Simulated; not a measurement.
## SmPb3, single run

Input:

```yaml
crystal:
  lattice:
    - [4.886702, -0.059246, -0.046862]
    - [-0.059246, 5.133487, -0.148385]
    - [-0.046862, -0.148385, 4.816762]
  atoms:
    - { symbol: Sm, position: [0.009054, 0.998469, 0.947899], spin: 5.7 }
    - { symbol: Pb, position: [0.045886, 0.510512, 0.504546] }
    - { symbol: Pb, position: [0.488494, 0.991887, 0.508231] }
    - { symbol: Pb, position: [0.506987, 0.477986, 0.967686] }
kpoints:
  mp_grid: { grid: [4, 4, 4], shift: [0.5, 0.5, 0.0] }
magnetization:
  spin_polarized: true
scf:
  occupations: { method: fermi_dirac, width: 0.0426 }
  max_iter: 50
hamiltonian:
  pseudopotentials: { kind: paw }
  xc: lda+u
basis:
  ecutwfc: 420
output:
  forces: true
  stress: true
  eigenvalues: true
```

Run with:

```bash
dft run input.yaml --threads 1 --pin off --max-ram 2560MiB --backend cpu --events-out ev --progress --plain --runs-dir out
```

Origin of the cell: a cell with some sites substituted, so it need not be a known compound.

Output:

```
Error: YAML parse error: error: line 20 column 7: hamiltonian.xc: unknown variant `lda+u`, expected one of `lda`, `lda-pw`, `pw92`, `pbe`, `pbesol`, `rpbe`, `revpbe`, `blyp`, `pbe0`, `revpbe0`, `b3lyp`, `b3lyp5`, `hse06`, `wpbeh`, `hiss`, `lc_wpbe`, `cam_b3lyp`, `hf`, `r2scan`, `r2scanh`, `r2scan0`, `r2scan50`
  --> <input>:20:7
   |
18 | hamiltonian:
19 |   pseudopotentials: { kind: paw }
20 |   xc: lda+u
   |       ^ hamiltonian.xc: unknown variant `lda+u`, expected one of `lda`, `lda-pw`, `pw92`, `pbe`, `pbesol`, `rpbe`, `revpbe`, `blyp`, `pbe0`, `revpbe0`, `b3lyp`, `b3lyp5`, `hse06`, `wpbeh`, `hiss`, `lc_wpbe`, `cam_b3lyp`, `hf`, `r2scan`, `r2scanh`, `r2scan0`, `r2scan50`
21 | basis:
22 |   ecutwfc: 420
   |
```

Q: What went wrong?

A: It holds an unknown functional: `hamiltonian.xc` typed as lda+u. The program refused the input.

Cost: the run behind this (4 atoms in its input) lasted 0.02 s of wall time on one thread of Intel Xeon 6975P-C (Granite Rapids). The host was shared with other jobs. The program was a development build.
